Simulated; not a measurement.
CdIn₂Te₄:
```cif
data_Cd2In4Te8
_chemical_formula_sum 'Cd2 In4 Te8'
_space_group_name_H-M_alt 'I-4'
_space_group_IT_number 82
_space_group_name_Hall 'I -4'
_cell_length_a 6.36135
_cell_length_b 6.36135
_cell_length_c 12.58117
_cell_angle_alpha 90.000
_cell_angle_beta 90.000
_cell_angle_gamma 90.000
loop_
_atom_site_label
_atom_site_type_symbol
_atom_site_symmetry_multiplicity
_atom_site_Wyckoff_symbol
_atom_site_fract_x
_atom_site_fract_y
_atom_site_fract_z
_atom_site_occupancy
Cd1 Cd 2 a 0.00000 0.00000 0.00000 1
In1 In 2 b 0.00000 0.00000 0.50000 1
In2 In 2 d 0.50000 0.00000 0.25000 1
Te1 Te 8 g 0.22727 0.26785 0.36388 1
```
(The calculation used a cell of 7 atoms; values per cell refer to that cell.)

Relaxed with DFT-r²SCAN with PAW potentials. Indices refer to the conventional cell of I-4, a = b = 6.3614 Å, c = 12.5812 Å, α = β = γ = 90.00°.

**Question.** Simulate the powder diffraction pattern (Cu Kα, λ = 1.54184 Å; lines above 1 %) up to 2θ = 90°.

**Answer.** Simulated powder pattern, Cu Kα, λ = 1.54184 Å (kinematic, ideal powder, no thermal factors, no anomalous dispersion; the 30 strongest lines at most, above 1 %, up to 2θ = 90°):

```tsv
2θ (°)	d (Å)	I/Imax (%)	hkl
15.61	5.677	3.9	(101)
19.74	4.498	2.7	(110)
24.33	3.659	100	(112)
25.44	3.501	5.8	(103)
31.52	2.838	4.8	(202)
32.26	2.775	9.1	(121)+(211)
34.80	2.578	3.7	(114)
38.23	2.354	3.1	(213)+(123)
38.47	2.340	2.5	(105)
40.09	2.249	25	(220)
40.33	2.236	48	(204)
43.27	2.091	3.9	(301)
47.45	1.916	29	(312)+(132)
47.86	1.901	14	(116)
56.59	1.626	3.0	(323)+(233)
57.99	1.590	7.5	(400)
58.71	1.573	3.5	(008)
60.35	1.534	2.0	(226)
63.82	1.459	5.6	(332)
64.16	1.452	11	(136)+(316)
64.34	1.448	2.2	(143)+(413)
64.51	1.445	2.9	(325)+(235)
73.00	1.296	14	(244)+(424)
73.48	1.289	6.6	(228)
78.10	1.224	5.7	(152)+(512)
78.41	1.220	2.6	(336)
79.03	1.212	2.6	(1 1 10)
81.91	1.176	2.1	(521)+(251)
86.56	1.125	2.1	(440)
87.17	1.118	4.0	(408)
```

The workflow started from a Materials Project entry (that database holds measured and hypothetical structures alike); the Crystallography Open Database files this formula in space group No. 82, but the cells were not matched. Whether it is the stable phase at ambient conditions was not checked. Symmetry was held in the r²SCAN relaxation; its stability against distortions is not shown here. Scalar-relativistic: spin–orbit coupling is off unless named, which matters more the heavier the elements.

Potentials: the later of the program's two PAW sets.
